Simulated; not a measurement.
## DyThCN

The computed numbers are results of LDA, scalar-relativistic (collinear spin) in a plane-wave PAW code at 420 eV, Γ-centred 8×8×6 mesh, 0.05 eV Gaussian smearing; PAW files: the program's generated set soft_2.

```cif
data_structure
_symmetry_space_group_name_H-M 'P 1'
_symmetry_Int_Tables_number 1
_cell_length_a 3.5897
_cell_length_b 3.5877
_cell_length_c 5.0350
_cell_angle_alpha 90.000
_cell_angle_beta 90.000
_cell_angle_gamma 90.000
_cell_volume 64.84
loop_
_atom_site_label
_atom_site_type_symbol
_atom_site_fract_x
_atom_site_fract_y
_atom_site_fract_z
_atom_site_occupancy
C1 C 0.00000 0.00000 0.00000 1
Dy1 Dy 0.00000 0.00000 0.50000 1
N1 N 0.50000 0.50000 0.50000 1
Th1 Th 0.50000 0.50000 0.00000 1
```

The chain of runs began from a structure of the Materials Project database, expanded in volume; all values here are this work's own. Such entries can be computed or ordered models and not known phases.

Magnetic state: ferromagnetic, site spin moments Dy 4.84 μB.

At this volume the pressure is -1.8 GPa, so the search was stopped short, and this level's equilibrium lies at a smaller volume.

Path: Γ–X–S–Y–Γ–Z–U–R–T–Z | X–U | Y–T | S–R, with Γ = (0.000, 0.000, 0.000), X = (0.000, -0.500, 0.000), S = (-0.500, -0.500, 0.000), Y = (-0.500, 0.000, 0.000), Z = (0.000, 0.000, -0.500), U = (0.000, -0.500, -0.500), R = (-0.500, -0.500, -0.500), T = (-0.500, 0.000, -0.500) in reciprocal vectors of the calculation's cell.

Task: Is it a metal or an insulator, and if it has a gap, where are the band edges on this path?

Result: A metal: bands cross the Fermi level.

Levels between -3 and 5 eV from the Fermi level at the path's named points:
```tsv
point	spin	below E_F (eV)	above E_F (eV)
Γ	up	-1.15 -0.84 -0.84 -0.81 -0.28 -0.20 -0.19	2.13 2.14 2.24 2.92 3.34 4.08 4.46 4.58 4.60 4.60
Γ	down	-1.54 -1.50 -1.21 -1.07 -0.41 -0.37 -0.22 -0.15	0.30 0.32 0.44 0.48 0.59 0.77 2.35 2.36 2.52 2.97 3.52 4.09 4.61 4.62 4.82 4.93
X	up	-2.65 -2.16 -1.66 -1.09	1.61 2.59 2.96 3.77 4.37 4.41 4.66 4.79
X	down	-2.53 -2.33 -1.68 -1.02 -0.06 -0.03	0.07 0.08 0.23 0.23 0.35 1.74 2.75 2.98 3.88 4.38 4.45 4.67 4.96
S	up	-1.75 -1.75 -1.03 -1.02 -0.58 -0.38	0.93 0.94 3.66 3.66 4.41 4.79 4.79
S	down	-1.76 -1.76 -0.90 -0.90 -0.80 -0.73 -0.06 -0.05	0.01 0.17 0.23 0.52 0.56 1.07 1.09 3.67 3.67 4.41 4.84 4.84
Y	up	-2.65 -2.17 -1.67 -1.09	1.61 2.60 2.96 3.77 4.37 4.41 4.66 4.80
Y	down	-2.52 -2.31 -1.67 -1.02 -0.20 0.00	0.04 0.18 0.23 0.25 0.37 1.75 2.76 2.98 3.88 4.38 4.45 4.67 4.96
Z	up	-2.49 -1.09 -1.05 -0.51 -0.50 -0.26	0.25 3.35 3.36 3.45 3.66 3.94
Z	down	-2.36 -1.69 -1.66 -0.68 -0.45 -0.45 0.00	0.17 0.17 0.30 0.34 0.49 0.54 0.72 3.49 3.49 3.68 3.77 4.04
U	up	-2.90 -2.60 -2.32	2.78 3.06 3.50 3.61 4.01 4.43 4.53 4.94
U	down	-2.78 -2.54 -2.18 -0.09 -0.07 -0.04	0.17 0.18 0.27 0.32 2.85 3.07 3.57 3.65 4.03 4.44 4.54
R	up	-2.67 -2.48 -2.46 -2.46	0.37 0.37 1.89 1.90 3.17 3.17 3.67 3.67 4.29 4.40 4.58
R	down	-2.35 -2.33 -2.33 -0.18 -0.13 -0.03	0.13 0.23 0.24 0.44 0.48 0.48 2.02 2.02 3.33 3.35 3.67 3.68 4.34 4.40 4.66
T	up	-2.90 -2.58 -2.32	2.78 3.06 3.50 3.61 4.01 4.43 4.53 4.93
T	down	-2.78 -2.53 -2.18 -0.13 -0.05 -0.03	0.18 0.24 0.26 0.27 2.85 3.07 3.57 3.65 4.03 4.44 4.54
```

Without a U the open 4f shell is pinned at the Fermi level, an artefact: in the real crystal it splits into occupied and empty levels away from it, and its large orbital moment is missing here. These numbers lack spin–orbit coupling. The run wasn't fully tested for a lower electronic state. Site moments are of spin, integrated over atomic spheres. Only parallel moments were tried, so the real magnetic order may be another.

The state of the open shells isn't shown to be the lowest, and forces and pressures are less sure for it.

Time and hardware: the run behind this (4 atoms in its input, 2 SCF iterations) needed 44 s (wall time) on 4 threads of Arm Neoverse N1, with a peak memory of 1 GiB. Command: `dft run input.yaml --threads 4 --pin off --max-ram 4096MiB --backend cpu --events-out ev --progress --plain --runs-dir out`. The host was shared with other jobs. The program was a development build.
